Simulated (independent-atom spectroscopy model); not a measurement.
TeSe: ion backscattering

Material: TeSe, density 5.345 g/cm³ (from a DFT-relaxed cell). Calculated for a thin film: kinematic factor at the mean atomic weight, Rutherford cross section in the laboratory frame with L'Ecuyer screening, area = atoms × cross section. Energy loss, isotope splitting and nuclear resonances are left out, resolution is ideal, and atoms about as light as the ion give no peak.

Input settings:

```yaml
task: "rbs"
elements: ["Te", "Se"]
counts: [1, 1]
density: 5.345   # g/cm^3
ion: "Li"
ion_energy: 2.0   # MeV
scattering_angle: 150   # deg
```

Conditions: 2 MeV ⁷Li ions, scattering angle 150°.

```csv
energy (keV),assignment,relative intensity,kinematic factor,cross section (b/sr)
1434,Se,42.7,0.7171,3.79
1629,Te,100.0,0.8143,8.87
```

Question: How do the shares of the listed intensity compare with the atomic fractions?

Answer: Te: 70.1 % of the intensity, 50.0 % of the atoms; Se: 29.9 % of the intensity, 50.0 % of the atoms. The Rutherford cross section grows roughly as Z².
